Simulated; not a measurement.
A starting guess for W:

```xyz
13
Lattice="2.5689 1.4832 9.2122 -2.5689 1.4832 9.2122 0.0000 -2.9663 9.2122" Properties=species:S:1:pos:R:3 pbc="T T T"
W      0.0000    -1.4835     7.0805
W      1.2847     0.7417     7.0805
W     -1.2847     0.7417     7.0805
W     -1.2847    -0.7417    20.5562
W      0.0000     1.4835    20.5562
W      1.2847    -0.7417    20.5562
W      0.0000     0.0000     4.5739
W      0.0000     0.0000    23.0628
W      0.0000     0.0000     0.0000
W      0.0000     0.0000    12.4863
W      0.0000     0.0000    15.1504
W      0.0000     0.0000     9.6259
W      0.0000     0.0000    18.0109
```

What pressure and largest force component does the unnamed program at the PBE level (PAW) find here?

10.3 GPa and 1.25 eV/Å.

Cell and atoms are relaxed under the start's symmetry. What changes?

The volume grows by 3.3 % and the energy changes by -34 meV/atom; space group R-3m. Structure at the end of this first relaxation, on a coarse k-mesh:
```xyz
13
Lattice="2.5927 1.4969 9.3386 -2.5927 1.4969 9.3386 0.0000 -2.9938 9.3386" Properties=species:S:1:pos:R:3 pbc="T T T"
W      0.0000    -1.4860     7.1421
W      1.2869     0.7430     7.1421
W     -1.2869     0.7430     7.1421
W     -1.2869    -0.7430    20.8737
W      0.0000     1.4860    20.8737
W      1.2869    -0.7430    20.8737
W      0.0000     0.0000     4.6880
W      0.0000     0.0000    23.3278
W      0.0000     0.0000     0.0000
W      0.0000     0.0000    12.7335
W      0.0000     0.0000    15.2823
W      0.0000     0.0000     9.7256
W      0.0000     0.0000    18.2902
```

The start of the workflow was typed in or built on a structure type; neither database checked (COD, Materials Project) lists it. It is not the phase usual at ambient conditions (space group No. 229). Symmetry was held in the PBE relaxation; whether a distortion lowers the energy is not shown. No spin polarisation was allowed. Spin–orbit coupling is left out wherever it is not named.

Potentials: the earlier of the program's two PAW sets.
